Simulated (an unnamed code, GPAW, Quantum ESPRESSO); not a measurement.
# Co2Pd: net moment per atom by level of theory

```cif
data_structure
_symmetry_space_group_name_H-M 'P-3m1'
_symmetry_Int_Tables_number 164
_cell_length_a 2.6379
_cell_length_b 2.6379
_cell_length_c 6.3193
_cell_angle_alpha 90.000
_cell_angle_beta 90.000
_cell_angle_gamma 120.000
_cell_volume 38.08
loop_
_atom_site_label
_atom_site_type_symbol
_atom_site_symmetry_multiplicity
_atom_site_Wyckoff_symbol
_atom_site_fract_x
_atom_site_fract_y
_atom_site_fract_z
_atom_site_occupancy
Pd1 Pd 1 a 0.00000 0.00000 0.00000 1
Co1 Co 2 d 0.66667 0.33333 0.34978 1
```

The cell comes from a database or a generator and needn't be the stable form of this composition.

| rung | level | program and potentials | cutoff (eV) | k mesh | smearing | core time | chip | net moment per atom (μB) | notes |
| --- | --- | --- | --- | --- | --- | --- | --- | --- | --- |
| LDA | LDA | GPAW, the program's PAW data sets (release 1.2.1) made for this functional | 600 | 8 × 8 × 3 | fermi-dirac 0.05 | - | Arm Neoverse V2 | 1.25 | 11.33 valence electrons an atom on average |
| GGA | PBEsol | GPAW, PAW data sets generated for this functional | 600 | 8 × 8 × 3 | fermi-dirac 0.05 | - | Arm Neoverse V2 | 1.27 | 11.33 valence electrons an atom on average |
| LDA | LDA | unnamed code, all-electron LAPW, scalar-relativistic | - | 12 × 12 × 4 | fermi-dirac 0.05 | 1.8 min | Arm Neoverse V2 | 1.24 | - |
| GGA | PBEsol | unnamed code, all-electron LAPW, scalar-relativistic | - | 12 × 12 × 4 | fermi-dirac 0.05 | 1.9 min | Arm Neoverse V2 | 1.27 | - |
| GGA | PBEsol | Quantum ESPRESSO, GBRV 1.5 PBEsol | 762 | 12 × 12 × 4 | fermi-dirac 0.05 | - | Arm Neoverse N1 | 1.29 | 16.67 valence electrons an atom on average |
| meta-GGA | r2SCAN | unnamed code, all-electron LAPW, scalar-relativistic | - | 12 × 12 × 4 | fermi-dirac 0.05 | 11 min | Arm Neoverse V2 | 1.36 | - |

Times are single runs on shared hosts, so they are rough; meshes, cutoffs and the tasks' sizes weigh on the time. Task: band structure. All rows: collinear spin, ferromagnetic start. Smearing widths are in eV. For a metal such meshes aren't converged. Meshes differ between rows, which moves values too. Meshes are those of the run's cell of 3 atoms unless a note names another. A magnetic state is the one that its parallel start led to; the crystal's real order can differ. Runs on faulty files, with rough fits or with known faults for this quantity aren't shown. PBE isn't shown for this crystal. No row holds spin-orbit coupling.

By rung: LDA 1.24 to 1.25; GGA 1.27 to 1.29; meta-GGA 1.36 (μB).

Quantum ESPRESSO was version 7.5.
